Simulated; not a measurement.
## Al₃Co₂Ni and its competing phases

All numbers below come from DFT PBE, scalar-relativistic, plane waves, PAW. Settings: cutoff 420 eV, Γ-centred meshes spaced at most about 0.3 Å⁻¹, and about 0.25 Å⁻¹ or finer for metals (2π included), Gaussian smearing. Spin is collinear in cells that carry moments; the others ran without spin or lost their moments.

Formation energies are uncorrected and refer to the elements' standard structures at the same level.

Temperature and zero-point effects are left out. For metals, differences of a few meV/atom aren't resolved. The magnetic state reached may not be the lowest.

The competitors are the elements and 19 reference phases of this chemical system (from databases or known types, among them Al2CoNi, Al2Ni3, Al3Co, Al3Ni, Al3Ni2, Al3Ni5, Al4Ni3, Al5Co2), relaxed at the same level; some compounds that the Crystallography Open Database lists (Al13Co4) aren't among them, so the margin is a lower bound.

The candidate was reached from: Ni/Co ordered on a cell of AlNi.

```yaml
crystal:
  lattice:
    - [2.87487, 0.00000, 0.00000]
    - [0.00000, 2.87487, 0.00000]
    - [0.00000, 0.00000, 8.56840]
  atoms:
    - { symbol: Al, position: [0.50000, 0.50000, 0.83020] }
    - { symbol: Al, position: [0.50000, 0.50000, 0.50000] }
    - { symbol: Al, position: [0.50000, 0.50000, 0.16981] }
    - { symbol: Ni, position: [0.00000, 0.00000, 0.00000] }
    - { symbol: Co, position: [0.00000, 0.00000, 0.66720] }
    - { symbol: Co, position: [0.00000, 0.00000, 0.33280] }
```

Problem. Where does it stand against these competitors?

Solution. Not stable. Its formation energy is -0.601 eV/atom. The lowest competing mixture at this composition is this:

| phase | space group | source | share of atoms | ΔE_f (eV/atom) |
| --- | --- | --- | --- | --- |
| AlCo | Pm-3m (No. 221) | Materials Project | 0.6667 | -0.592 |
| AlNi | P4/mmm (No. 123) | Materials Project | 0.3333 | -0.653 |

The mixture lies at -0.612 eV/atom, and the candidate lies at least 11 meV/atom above it. The candidate matches no cell in the subsets of the Crystallography Open Database and the Materials Project at hand. Checks: no imaginary mode at Γ (other wave vectors untested). It carries parallel moments up to 0.3 μB.
